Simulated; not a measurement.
Relaxed SnS (rock salt):

```xyz
4
Lattice="0.0000 5.6934 5.6934 2.8467 2.8467 5.6934 2.8467 2.8467 0.0000" Properties=species:S:1:pos:R:3 pbc="T T T"
Sn     2.8467     8.5401     8.5401
Sn     2.8467     5.6934     5.6934
S      0.0000     0.0000     0.0000
S      2.8467     5.6934     8.5401
```

The atoms are displaced by Q × the pattern below, of wave vector X = (0.5, 0.5, 0.0), at fixed cell (Q in Å). By its forces on this mesh it is no single normal mode but a mixture. (q is in reciprocal vectors of the primitive cell; the cell shown is doubled to hold the pattern.)

| atom | x | y | z |
|---|---|---|---|
| Sn1 | 0.000 | 0.000 | 0.748 |
| Sn2 | 0.000 | 0.000 | -0.748 |
| S3 | 0.000 | 0.000 | -1.000 |
| S4 | 0.000 | 0.000 | 1.000 |

All values below come from LDA (plane waves to 420 eV, PAW, scalar-relativistic). k mesh 10×10×10 (Γ-centred), Fermi-Dirac smearing 0.05 eV. Energies are smeared free energies. Stress and pressure are positive under compression. SnS was relaxed with its symmetry unable to fall. This is one of several known forms of SnS; the measured ambient cells at hand have space group No. 62. ΔE is measured from the undisplaced structure.

| Q (Å) | ΔE (meV/cell) | −dE/dQ from forces (eV/Å) | P (GPa) |
|---|---|---|---|
| -0.180 | 97.1 | 1.838 | 2.70 |
| -0.150 | 52.7 | 1.159 | 1.82 |
| -0.120 | 25.7 | 0.673 | 1.13 |
| -0.090 | 10.8 | 0.346 | 0.62 |
| -0.060 | 3.6 | 0.152 | 0.27 |
| -0.030 | 0.7 | 0.052 | 0.05 |
| 0.000 | 0.0 | 0.000 | -0.02 |
| 0.030 | 0.7 | -0.052 | 0.05 |
| 0.060 | 3.6 | -0.152 | 0.27 |
| 0.090 | 10.8 | -0.346 | 0.62 |
| 0.120 | 25.7 | -0.673 | 1.13 |
| 0.150 | 52.7 | -1.159 | 1.82 |
| 0.180 | 97.1 | -1.838 | 2.70 |

What the scan shows:

The energy at Q = 0.180 Å comes out as 97.1 meV/cell. Space group of the distorted cell: P4/nmm (No. 129), lowered from Fm-3m. Symmetry of the curve: even: the same for both signs. Shape of the curve: a single well with its minimum at or next to zero displacement.

The 13 points together took very roughly 5 core-minutes.

(A displaced cell: forces are minus the slopes of the energy, force constants its curvatures, and phonons follow from these.)
